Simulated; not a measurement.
Clean, relaxed (100) surface of Pt, space group Fm-3m (No. 225) (top face towards +c; atoms held fixed, by place in the list: 1, 2):

```
Pt
1.0
     2.77049    0.00000    0.00000
     0.00000    2.77049    0.00000
     0.00000    0.00000   22.87709
Pt
4
Direct
  0.50000 0.50000 0.37155
  0.00000 0.00000 0.45718
  0.50000 0.50000 0.54176
  0.00000 0.00000 0.62474
```

Theory: DFT PBEsol, scalar-relativistic, plane waves, PAW. Cutoff 420 eV; k points 10×10×1 on the computed 4-atom cell (Γ-centred); Gaussian smearing, width 0.10 eV; no spin polarisation. A dipole correction removes the field between periodic images along c.

The adsorption energy is E(slab + adsorbate) − E(slab) − E(free adsorbate, spin-polarised where open-shell). With the adsorbate the cell is lengthened along c to keep the vacuum.

Q: B (atom) is put on the top face (one adsorbate per 7.7 Å²) at each of these sites and relaxed. Order them from strongest to weakest binding.
A. top (Pt) at (0.00, 0.00)
B. hollow (over Pt) at (0.50, 0.50)
C. bridge (Pt-Pt) at (0.00, 0.50)

A: B (-6.45 eV), C (-5.41 eV), A (-4.77 eV).

Each end is the local minimum or symmetric point that its start leads to. The slab is only 5.9 Å thick, so the energies aren't converged with thickness.

The adsorbed runs have no spin polarisation, so weakly bound open-shell ends lie too high.

Wall time of the runs, where recorded: PBEsol cell relaxation, 7.7 s on one thread; PBEsol relaxation (4 runs, 4 to 5 atoms), 34 s to 3.6 min each on 1 to 2 threads; PBEsol single point, 2.8 min on one thread. They ran on various Intel Xeon processors (where recorded). This isn't a like-for-like benchmark. Some hosts were shared with other jobs. The program was a development build.
